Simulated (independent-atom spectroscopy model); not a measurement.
## X-ray reflectivity of Sn / HfN / MoSe₂ / GaN

Simulated: specular X-ray reflectivity by Parratt recursion with Névot-Croce roughness and Henke factors; no beam divergence or background; θ is the grazing angle of incidence, not 2θ. Photon energy 10000 eV; layers from the top.

| layer | density (g/cm³) | thickness (nm) | roughness of its top (nm) |
| --- | --- | --- | --- |
| Sn | 6.32 | 23.8 | 0.89 |
| HfN | 13.26 | 7.62 | 0.83 |
| MoSe₂ | 6.58 | 34.7 | 0.98 |
| GaN | 6.15 | substrate | 0.24 |

(θ (°), log₁₀ R): (0.060, -0.02), (0.070, -0.02), (0.080, -0.02), (0.090, -0.02), (0.100, -0.03), (0.110, -0.03), (0.120, -0.03), (0.130, -0.04), (0.140, -0.04), (0.150, -0.05), (0.160, -0.05), (0.170, -0.06), (0.180, -0.06), (0.190, -0.07), (0.200, -0.08), (0.210, -0.08), (0.220, -0.10), (0.230, -0.11), (0.240, -0.13), (0.250, -0.16), (0.260, -0.20), (0.270, -0.29), (0.280, -0.49), (0.290, -1.05), (0.300, -1.33), (0.310, -0.69), (0.320, -0.55), (0.330, -0.58), (0.340, -0.72), (0.350, -1.03), (0.360, -1.61), (0.370, -1.75), (0.380, -1.29), (0.390, -1.04), (0.400, -0.95), (0.410, -0.95), (0.420, -1.06), (0.430, -1.25), (0.440, -1.57), (0.450, -2.04), (0.460, -2.57), (0.470, -2.31), (0.480, -1.94), (0.490, -1.77), (0.500, -1.72), (0.510, -1.77), (0.520, -1.88), (0.530, -2.03), (0.540, -2.24), (0.550, -2.53), (0.560, -2.94), (0.570, -3.17), (0.580, -3.08), (0.590, -3.06), (0.600, -3.20), (0.610, -3.33), (0.620, -3.20), (0.630, -3.01), (0.640, -2.88), (0.650, -2.77)

The reflectivity stays below one half from 0.28° on. Away from its ends the grid shows 5 minima deeper than 0.02 in log₁₀ R, and log₁₀ R is -2.8 at 0.65°.
